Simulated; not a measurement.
Relaxing HfZn

All numbers below come from DFT PBEsol, scalar-relativistic, plane waves, PAW. Run with 420 eV cutoff, 14×14×14 k-mesh, Gaussian smearing of 0.10 eV, no spin polarisation.

What was changed: uniaxial strain along a, with b, c and atoms relaxed: -1.5 %.

Spin–orbit coupling is left out, which can shift energies with elements as heavy as these.

Input:

```yaml
crystal:
  lattice:
    - [3.2073967471, 0.0, 0.0]
    - [0.0, 3.2684512537, 0.0]
    - [0.0, 0.0, 3.2684512537]
  atoms:
    - { symbol: Hf, position: [0.5, 0.5, 0.5] }
    - { symbol: Zn, position: [0.0, 0.0, 0.0] }
basis:
  ecutwfc: 420
kpoints:
  mp_grid: { grid: [14, 14, 14] }
hamiltonian:
  xc: pbesol
scf:
  occupations: { method: gaussian, width: 0.1 }
output:
  forces: true
  stress: true
  eigenvalues: true
relax:
  adjacent_minimum: "off"
  f_tol: 0.008
  max_steps: 40
  cell: { stress_tol: 0.05, fix: [a, angles] }
```

F is the free energy. Steps run on the plane waves of an earlier cell, but the last one, and at times one on the way, on a freshly chosen basis, so a repeated geometry can differ a little in energy. The held parts of the cell keep their stress, so P needn't end at zero.

Steps:

```json
{"step": "1", "F − F(1) (eV)": "0.0000", "largest force component (eV/Å)": "0.000", "V (Å³/atom)": "17.132", "P (GPa)": "1.05"}
{"step": "2", "F − F(1) (eV)": "0.0001", "largest force component (eV/Å)": "0.000", "V (Å³/atom)": "17.313", "P (GPa)": "-0.30"}
{"step": "3", "F − F(1) (eV)": "-0.0003", "largest force component (eV/Å)": "0.000", "V (Å³/atom)": "17.220", "P (GPa)": "0.38"}
{"step": "4", "F − F(1) (eV)": "-0.0004", "largest force component (eV/Å)": "0.000", "V (Å³/atom)": "17.220", "P (GPa)": "0.38"}
```

Relaxed structure:

```cif
data_structure
_symmetry_space_group_name_H-M 'P 1'
_symmetry_Int_Tables_number 1
_cell_length_a 3.2074
_cell_length_b 3.2769
_cell_length_c 3.2769
_cell_angle_alpha 90.000
_cell_angle_beta 90.000
_cell_angle_gamma 90.000
_cell_volume 34.44
loop_
_atom_site_label
_atom_site_type_symbol
_atom_site_fract_x
_atom_site_fract_y
_atom_site_fract_z
_atom_site_occupancy
Hf1 Hf 0.50000 0.50000 0.50000 1
Zn1 Zn 0.00000 0.00000 0.00000 1
```

The structure is tetragonal, space group P4/mmm (No. 123). The conventional cell has a = 3.277 Å, b = 3.277 Å, c = 3.207 Å, α = 90.00°, β = 90.00°, γ = 90.00°. Hf (site symmetry 4/mmm) is surrounded by 8 Zn at 2.82 Å and 6 Hf at 3.21 to 3.28 Å. Around Zn (site symmetry 4/mmm) lie 8 Hf at 2.82 Å and 6 Zn at 3.21 to 3.28 Å.

The run converged. The run took about 60 core-seconds.